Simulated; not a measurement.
The relaxed structure here is a generated cell of Ge2W: the first start was made by placing the elements on the sites of a structure type, and the end was not matched to a known phase here, so it may be hypothetical.

The end point of a relaxation of Ge2W. Space group Fd-3m (No. 227), AFLOW prototype AB2_cF48_227_c_e (as in Ti2C). Computed with r2SCAN (plane waves to 500 eV, PAW, scalar-relativistic).

```xyz
12
Lattice="0.0000 4.7329 4.7329 4.7329 0.0000 4.7329 4.7329 4.7329 0.0000" Properties=species:S:1:pos:R:3 pbc="T T T"
W      1.1832     1.1832     1.1832
W      1.1832     3.5497     3.5497
W      3.5497     1.1832     3.5497
W      3.5497     3.5497     1.1832
Ge     3.7447     3.7447     3.7447
Ge     3.7447     5.7211     5.7211
Ge     5.7211     3.7447     5.7211
Ge     5.7211     5.7211     3.7447
Ge     8.0875     8.0875     8.0875
Ge     8.0875     6.1112     6.1112
Ge     6.1112     8.0875     6.1112
Ge     6.1112     6.1112     8.0875
```

```yaml
volume_per_atom: 17.67 Å³
band_gap: zero (metallic)
Density of states at the Fermi level: about 0.66 states/eV/atom (0.05 eV Fermi–Dirac broadening, 7×7×7 k-mesh)
shortest_distances: Ge–W 2.58 Å; Ge–Ge 2.79 Å; W–W 3.35 Å
k-mesh: 7×7×7
```

Band energies at high-symmetry points (eV from the Fermi level; labels of this space group; no spin-orbit coupling), from −5 eV up to 3.3 eV:

```json
[
 {"point": "Γ", "energies": "-4.38 -4.14 -4.14 -2.39 -2.38 -2.38 -1.63 -1.63 -1.63 -1.32 -1.32 -0.94 -0.94 -0.94 0.33 0.33 0.33 0.38 0.38 0.38 1.36 1.36 1.36 2.23 2.23 2.23 3.03 3.03 3.03"},
 {"point": "X", "energies": "-4.69 -4.69 -4.38 -4.38 -3.84 -3.84 -3.44 -3.44 -3.04 -3.04 -2.75 -2.75 -1.58 -1.58 -1.46 -1.46 -1.30 -1.30 -0.47 -0.47 -0.46 -0.46 -0.12 -0.12 1.11 1.11 1.58 1.58 2.61 2.61 2.85 2.85"},
 {"point": "U", "energies": "-4.78 -4.72 -4.43 -4.31 -3.78 -3.42 -3.37 -3.35 -2.79 -2.61 -2.31 -2.28 -1.78 -1.61 -1.47 -1.36 -1.05 -0.51 -0.30 -0.08 0.08 0.25 0.47 1.13 1.16 1.18 2.03 2.20 2.56 2.81 3.05"},
 {"point": "K", "energies": "-4.78 -4.72 -4.43 -4.31 -3.78 -3.42 -3.37 -3.35 -2.79 -2.61 -2.31 -2.28 -1.78 -1.61 -1.47 -1.36 -1.05 -0.51 -0.30 -0.08 0.08 0.25 0.47 1.13 1.16 1.18 2.03 2.20 2.56 2.81 3.05"},
 {"point": "L", "energies": "-4.35 -4.28 -4.28 -3.31 -3.31 -2.75 -2.32 -2.32 -2.14 -1.99 -1.74 -1.74 -1.04 -0.32 -0.32 0.32 0.32 0.33 0.33 0.35 1.64 1.64 2.23 2.55 2.55 2.88 3.14 3.17 3.20 3.20"},
 {"point": "W", "energies": "-4.98 -4.98 -4.78 -4.78 -3.72 -3.72 -3.51 -3.51 -3.03 -3.03 -2.24 -2.24 -2.20 -2.20 -1.44 -1.44 -1.25 -1.25 -0.79 -0.79 0.25 0.25 0.29 0.29 1.16 1.16 1.56 1.56 2.81 2.81 2.89 2.89 3.12 3.12"}
]
```

No spin polarisation in the result.

The run could not lose the symmetry of its start, so the end can be a saddle point.
